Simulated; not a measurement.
Input file for the program:

Input:
```yaml
crystal:
  lattice:
    - [3.442909947, 0.0, 0.0]
    - [0.0, 3.442909947, 0.0]
    - [0.0, 0.0, 3.442909947]
  atoms:
    - { symbol: Pt, position: [0.0, 0.0, 0.0] }
    - { symbol: Te, position: [0.5, 0.5, 0.5] }
kpoints:
  mp_grid: { grid: [12, 12, 12] }
basis: { xc_grid: 2 }
hamiltonian:
  xc: pbe
  pseudopotentials: { kind: paw }
scf:
  occupations: { method: gaussian, width: 0.05 }
relax:
  f_tol: 0.01
  max_steps: 60
  cell: { stress_tol: 0.008 }
output: { eigenvalues: true }
```

Output (shortened):

```
Pseudopotential: Pt, paw, valence charge 18
Pseudopotential: Te, paw, valence charge 16
Functional definition: PBE
Crystal: 2 atoms, lattice volume = 40.811 Å³
Basis set: ecut = 420 eV, 799 PW (Γ), exchange–correlation on 48×48×48 points (8 copies of the dense FFT grid, shifted against one another)
Bands: 21, of which v1, the nominal top of the filled ones, is band 17 counted from 1 (16 counted from 0)
Symmetry: 48 space group operations
Space group: Pm-3m (ITA 221), of the structure as read, at distance tolerance 3.4e-5 Å
k-points: 84 of 1728
SCF iter   1: F=—  HF=-19502.629411 eV  |F-HF|=—  |Δ(HF+E_count)|=         —  Δρ=3.03e-3  dr2=5.94e-3  ethr=1.77e-3  ⟨swp⟩=5.5  Hψ=7904  notcnv=0
preconditioner: auto → Kerker (q_TF=auto, 2.647 Å⁻¹)
SCF iter   2: F=—  HF=-19502.628494 eV  |F-HF|=—  |Δ(HF+E_count)|=   9.18e-4  Δρ=1.49e-3  dr2=9.75e-4  ethr=1.75e-5  ⟨swp⟩=2.0  Hψ=2953  notcnv=0
SCF iter   3: F=—  HF=-19502.628492 eV  |F-HF|=—  |Δ(HF+E_count)|=   1.91e-6  Δρ=4.52e-4  dr2=7.17e-5  ethr=2.87e-6  ⟨swp⟩=1.9  Hψ=1978  notcnv=0
SCF iter   4: F=—  HF=-19502.628462 eV  |F-HF|=—  |Δ(HF+E_count)|=   2.96e-5  Δρ=6.57e-5  dr2=1.43e-6  ethr=2.11e-7  ⟨swp⟩=2.0  Hψ=2412  notcnv=0
SCF iter   5: F=—  HF=-19502.628462 eV  |F-HF|=—  |Δ(HF+E_count)|=   3.50e-7  Δρ=1.71e-5  dr2=1.13e-7  ethr=4.22e-9  ⟨swp⟩=2.4  Hψ=2757  notcnv=0
SCF iter   6: F=-19502.628462 eV  HF=-19502.628462 eV  |F-HF|=3.00e-9  |Δ(HF+E_count)|=   4.22e-9  Δρ=3.46e-6  dr2=5.76e-9  ethr=2.94e-10  ⟨swp⟩=5.3  Hψ=6938  notcnv=0
SCF 1 converged in 6 iterations: F = -19502.628462 eV  dr2 = 5.76e-9
relax step   1: F+E_penalty+E_count = -19502.62846175 eV  Δ(F+E_penalty+E_count) = +0.000e0 eV  max|allowed force component| = 0.0 eV/Å  Δτ_max = 0.0000 Å  P = -0.053 GPa  Ω = 40.811 Å³  (6 SCF iters, dr2 threshold 1.00e-7 eV, accepted)
Crystal: 2 atoms, lattice volume = 40.764 Å³
iter 1 solved again at ethr=7.59e-9 eV; its pass at ethr=3.10e-3 eV (dr2=2.58e-6 eV) is discarded
SCF iter   1: F=—  HF=-19502.628505 eV  |F-HF|=—  |Δ(HF+E_count)|=         —  Δρ=7.18e-5  dr2=2.93e-6  ethr=7.59e-9  ⟨swp⟩=2.8  Hψ=9390  notcnv=0
preconditioner: auto → Kerker (q_TF=auto, 2.647 Å⁻¹)
SCF iter   2: F=—  HF=-19502.628470 eV  |F-HF|=—  |Δ(HF+E_count)|=   3.45e-5  Δρ=2.67e-5  dr2=1.52e-7  ethr=7.59e-9  ⟨swp⟩=2.0  Hψ=2121  notcnv=0
SCF iter   3: F=—  HF=-19502.628470 eV  |F-HF|=—  |Δ(HF+E_count)|=   2.87e-8  Δρ=1.38e-5  dr2=3.74e-8  ethr=4.46e-10  ⟨swp⟩=1.1  Hψ=1772  notcnv=0
SCF iter   4: F=-19502.628470 eV  HF=-19502.628470 eV  |F-HF|=3.38e-10  |Δ(HF+E_count)|=   1.30e-8  Δρ=2.34e-6  dr2=1.92e-9  ethr=2.05e-11  ⟨swp⟩=3.9  Hψ=7556  notcnv=0
SCF 2 converged in 4 iterations: F = -19502.628470 eV  dr2 = 1.92e-9
relax step   2: F+E_penalty+E_count = -19502.62847035 eV  Δ(F+E_penalty+E_count) = -8.606e-6 eV  max|allowed force component| = 0.0 eV/Å  Δτ_max = 0.0000 Å  P = +0.090 GPa  Ω = 40.764 Å³  energy of the carried Pulay correction = +1.408e-5 eV  (4 SCF iters, …
Crystal: 2 atoms, lattice volume = 40.794 Å³
iter 1 solved again at ethr=3.07e-9 eV; its pass at ethr=3.10e-3 eV (dr2=1.04e-6 eV) is discarded
SCF iter   1: F=—  HF=-19502.628504 eV  |F-HF|=—  |Δ(HF+E_count)|=         —  Δρ=4.50e-5  dr2=1.22e-6  ethr=3.07e-9  ⟨swp⟩=2.8  Hψ=9373  notcnv=0
preconditioner: auto → Kerker (q_TF=auto, 2.647 Å⁻¹)
SCF iter   2: F=—  HF=-19502.628470 eV  |F-HF|=—  |Δ(HF+E_count)|=   3.45e-5  Δρ=1.57e-5  dr2=5.37e-8  ethr=3.07e-9  ⟨swp⟩=2.0  Hψ=2129  notcnv=0
SCF iter   3: F=—  HF=-19502.628470 eV  |F-HF|=—  |Δ(HF+E_count)|=   7.82e-9  Δρ=7.97e-6  dr2=1.11e-8  ethr=1.58e-10  ⟨swp⟩=1.2  Hψ=1794  notcnv=0
SCF iter   4: F=—  HF=-19502.628470 eV  |F-HF|=—  |Δ(HF+E_count)|=   3.95e-9  Δρ=1.30e-6  dr2=5.34e-10  ethr=3.26e-11  ⟨swp⟩=1.8  Hψ=2501  notcnv=0
SCF iter   5: F=—  HF=-19502.628470 eV  |F-HF|=—  |Δ(HF+E_count)|=  1.67e-10  Δρ=4.42e-7  dr2=7.65e-11  ethr=1.57e-12  ⟨swp⟩=2.3  Hψ=2782  notcnv=0
SCF iter   6: F=—  HF=-19502.628470 eV  |F-HF|=—  |Δ(HF+E_count)|=  2.18e-11  Δρ=6.01e-8  dr2=2.30e-12  ethr=2.25e-13 (applied; sched 1.00e-12)  ⟨swp⟩=2.7  Hψ=3142  notcnv=0
SCF iter   7: F=-19502.628470 eV  HF=-19502.628470 eV  |F-HF|=0.00e0  |Δ(HF+E_count)|=    0.00e0  Δρ=2.28e-8  dr2=2.81e-13  ethr=1.00e-12  ⟨swp⟩=5.0  Hψ=6592  notcnv=0
SCF 3 converged in 7 iterations: F = -19502.628470 eV  dr2 = 2.81e-13
relax step   3: F+E_penalty+E_count = -19502.62846983 eV  Δ(F+E_penalty+E_count) = -8.078e-6 eV  max|allowed force component| = 0.0 eV/Å  Δτ_max = 0.0000 Å  P =  0.000 GPa  Ω = 40.794 Å³  energy of the carried Pulay correction = +5.198e-6 eV  (7 SCF iters, accepted)
Crystal: 2 atoms, lattice volume = 40.794 Å³
iter 1 solved again at ethr=3.43e-8 eV; its pass at ethr=3.10e-3 eV (dr2=1.17e-5 eV) is discarded
SCF iter   1: F=—  HF=-19502.628487 eV  |F-HF|=—  |Δ(HF+E_count)|=         —  Δρ=2.18e-6  dr2=5.15e-10  ethr=3.43e-8  ⟨swp⟩=4.1  Hψ=13174  notcnv=0
preconditioner: auto → Kerker (q_TF=auto, 2.647 Å⁻¹)
SCF iter   2: F=—  HF=-19502.628457 eV  |F-HF|=—  |Δ(HF+E_count)|=   3.04e-5  Δρ=1.16e-6  dr2=2.38e-10  ethr=1.52e-12  ⟨swp⟩=3.2  Hψ=4387  notcnv=0
SCF iter   3: F=—  HF=-19502.628457 eV  |F-HF|=—  |Δ(HF+E_count)|=  1.46e-11  Δρ=5.38e-7  dr2=1.92e-11  ethr=7.00e-13 (applied; sched 1.00e-12)  ⟨swp⟩=2.2  Hψ=2391  notcnv=0
SCF iter   4: F=—  HF=-19502.628457 eV  |F-HF|=—  |Δ(HF+E_count)|=  1.46e-11  Δρ=1.31e-7  dr2=3.13e-12  ethr=5.65e-14 (applied; sched 1.00e-12)  ⟨swp⟩=2.0  Hψ=3192  notcnv=0
SCF iter   5: F=-19502.628457 eV  HF=-19502.628457 eV  |F-HF|=1.09e-11  |Δ(HF+E_count)|=  3.64e-12  Δρ=1.92e-8  dr2=8.56e-14  ethr=1.00e-12  ⟨swp⟩=4.5  Hψ=8189  notcnv=0
SCF 4 converged in 5 iterations: F = -19502.628457 eV  dr2 = 8.56e-14
relax step   4: F+E_penalty+E_count = -19502.62845699 eV  Δ(F+E_penalty+E_count) = +1.284e-5 eV  max|allowed force component| = 0.0 eV/Å  Δτ_max = 0.0000 Å  P = +0.000 GPa  Ω = 40.794 Å³  stress off target by 2.68e-4 GPa  SCF on the basis re-selected at this …
basis re-selected at this cell: Δ(F+E_penalty+E_count) = +1.284e-5 eV, ΔP = +0.000 GPa vs the last step
the relaxation is at rest under the 48 symmetry operations that the run kept from its start: a minimum is not shown …
SCF converged after 5 iterations
Stability not checked: this state was not tested for a lower state beside it, because too few of the mixer's solves of this state at the end of the SCF gave a …
Free energy (F): -19502.628457 eV
Harris-Foulkes:  -19502.628457 eV  (|F-HF|=1.09e-11)
Internal energy: -19502.626861 eV  (E = F + TS)
E sigma→0 (E₀):  -19502.627659 eV
Entropy (-TS):   -0.001596 eV (-0.798 meV/atom)
Fermi energy:    17.272123 eV
--- Per-component energies (eV) ---
  E_band       = -379.102983
  E_kinetic    = 819.923121
  E_local      = -2590.949988  (includes V_loc(G=0)·N_el)
  E_nonlocal   = -109.270290
  E_hartree    = 1288.364449
  E_xc         = -386.303205
  E_vxc        = -407.215919  (∫ρ·V_xc dr)
  E_paw        = -14116.455042  (= ΣΔE_a)
  E_vpaw       = -668.318899  (= ΣTr[D̂ρ^β])
  E_aug_tail   = 0.000081  (compensation charges beyond the density's cutoff)
  E_ewald      = -4407.935988
  E_smearing   = -0.001596  (= −TS)
  E_closure    =  0.000000  (closes the sum)
  Σ components = -19502.628457   (vs F -19502.628457, Δ=0.00e0)
  [band-id]    e_kinetic+e_local+e_nonlocal+2·e_hartree+e_vxc+e_vpaw+e_augmentation_tail = -379.102993   (vs E_band -379.102983, Δ=-9.53e-6)
--- Forces (eV/Å), atoms counted from 1 ---
  atom   1  Pt     0.00000000     0.00000000     0.00000000
  atom   2  Te     0.00000000     0.00000000     0.00000000
  max |Σ_I F_I| component: 0.0 eV/Å
--- Stress (GPa, compression-positive) ---
        0.000268       0.000000       0.000000
        0.000000       0.000268       0.000000
        0.000000       0.000000       0.000268
  P = ⅓ Tr σ = 0.0003 GPa (0.003 kbar)
--- Band table (eV; the first three rows and the last of 84) ---
  k-point 0: bands = ["-80.9491", "-35.2063", "-35.2063", "-35.2063", "-20.8352", "-20.8352", "-20.8000", "-20.8000", "-20.8000", "2.7914", "13.0318", "13.0318", "14.8098", "14.8098", "14.8098", "15.9672", "15.9672", "15.9672", "17.7463", "24.2011", "24.2011"]…
  k-point 1: bands = ["-80.9491", "-35.2076", "-35.2062", "-35.2062", "-20.8352", "-20.8335", "-20.8004", "-20.8004", "-20.8000", "2.8706", "12.9227", "13.0531", "14.5393", "14.5393", "14.8138", "15.2894", "16.3224", "16.3224", "18.4781", "24.0820", "24.5244"]…
  k-point 2: bands = ["-80.9490", "-35.2112", "-35.2060", "-35.2060", "-20.8350", "-20.8288", "-20.8015", "-20.8015", "-20.7998", "3.1027", "12.3263", "13.1122", "14.0928", "14.0928", "14.7117", "14.8246", "17.0216", "17.0216", "19.4610", "23.7666", "25.4664"]…
  k-point 83: bands = ["-80.9481", "-35.2224", "-35.2224", "-35.2224", "-20.8120", "-20.8120", "-20.8120", "-20.7956", "-20.7956", "7.0125", "10.6577", "10.6577", "10.6577", "15.6763", "15.6763", "18.3893", "18.3893", "18.3893", "18.4410", "18.4410", "18.4410"]
--- Relaxed structure (3 steps of the walk, 2 accepted, 1 SCFs on fresh bases) ---
  F+E_penalty+E_count = -19502.62845699 eV   max|allowed force component| = 0.0 eV/Å   (the final SCF, on the basis selected at the relaxed cell)
  cell:  # Å, volume = 40.7936 Å³
    - [3.442420576124479, 0.0, 0.0]
    - [0.0, 3.442420576124479, 0.0]
    - [0.0, 0.0, 3.442420576124479]
  atoms:
    - { symbol: Pt, position: [-3.497741405721233e-47, 1.6561275595270989e-49, 0.0] }
    - { symbol: Te, position: [0.5, 0.5, 0.5] }
```

Cost: very roughly 18 core-seconds on shared cores.

The start of the workflow was typed in or built on a structure type; neither database checked (COD, Materials Project) lists it. COD files the formula under space group No. 166, 194. Whether it is the stable phase at ambient conditions was not checked. The cell was relaxed with PBE under the symmetry of its start; whether a distortion lowers the energy is not shown. No spin polarisation was allowed. Its formation energy is positive at this level, so the cell may be metastable or incomplete. Spin–orbit coupling is left out wherever it is not named.

Potentials: the later of the program's two PAW sets.

The program is a plane-wave DFT code.
